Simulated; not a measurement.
CeO2:
```
CeO2
1.0
    3.61663     0.00000     0.00000
   -1.80832     3.13210     0.00000
    0.00000     0.00000     5.72667
Ce O
1 2
Direct
  0.00000   0.00000   0.00000
  0.33333   0.66667   0.15782
  0.66667   0.33333   0.84218
```

This is the PBE-relaxed structure.

Task: All from PBE in a plane-wave PAW code, unless another level is named. Predict the formation energy from the elements (no fitted shifts).

Result: -3.17 eV/atom.

Task: Predict the band gap.

Result: 2.37 eV (indirect).

Task: Next, the smallest direct gap on the standard path?

Result: 2.52 eV.

Task: Predict the weight of the valence-edge state by species (Voronoi cells).

Result: O 82 %, Ce 18 %.

Task: What about the weight of the conduction-edge state by species (Voronoi cells)?

Result: Ce 96 %, O 4 %.

Task: And the valence-band maximum?

Result: on the H–A line, 36 % of the way from H.

Space group P-3m1 (CdI2 type). The cell is a constructed one: a structure type filled with these elements; neither database checked (COD, Materials Project) lists it. It is not the phase usual at ambient conditions (space group No. 225). The cell was relaxed with PBE under the symmetry of its start; whether a distortion lowers the energy is not shown. The workflow began spin-polarised and lost its moments. The 4f shell is in the valence. No Hubbard U is applied. A crystal of weakly bound layers computed without a dispersion correction: the cell and the soft elastic constants depend strongly on that. The references are the lowest solids computed at this level, not always the standard phases (solids in place of the gases). Scalar-relativistic: spin–orbit coupling is off unless named, which matters more the heavier the elements.

Potentials: the later of the program's two PAW sets.
